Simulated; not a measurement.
A starting guess for FeSi:

```
CELL_PARAMETERS angstrom
      4.55070     0.00000     0.00000
      0.00000     4.55070     0.00000
      0.00000     0.00000     4.55070
ATOMIC_POSITIONS crystal
  Fe 0.13652 0.13652 0.13652
  Fe 0.36348 0.86348 0.63652
  Fe 0.63652 0.36348 0.86348
  Fe 0.86348 0.63652 0.36348
  Si 0.84240 0.84240 0.84240
  Si 0.65760 0.15760 0.34240
  Si 0.34240 0.65760 0.15760
  Si 0.15760 0.34240 0.65760
```

Spin-polarised; directions of the starting spins, atom by atom: ↑ ↑ ↑ ↑ 0 0 0 0.

Task: What pressure and largest force component does PBEsol (plane waves, PAW) find here?

Result: -16.7 GPa and 0.04 eV/Å.

Task: Cell and atoms are relaxed under the start's symmetry. What changes?

Result: The volume shrinks by 9.4 % and the energy changes by -78 meV/atom; space group P2_13. Structure at the end of this first relaxation, on a coarse k-mesh:
```
CELL_PARAMETERS angstrom
      4.40331     0.00000     0.00000
      0.00000     4.40331     0.00000
      0.00000     0.00000     4.40331
ATOMIC_POSITIONS crystal
  Fe 0.13689 0.13689 0.13689
  Fe 0.36311 0.86311 0.63689
  Fe 0.63689 0.36311 0.86311
  Fe 0.86311 0.63689 0.36311
  Si 0.84103 0.84103 0.84103
  Si 0.65897 0.15897 0.34103
  Si 0.34103 0.65897 0.15897
  Si 0.15897 0.34103 0.65897
```

The cell was relaxed with PBEsol under the symmetry of its start. The workflow began spin-polarised and lost its moments.

Potentials: the later of the program's two PAW sets.
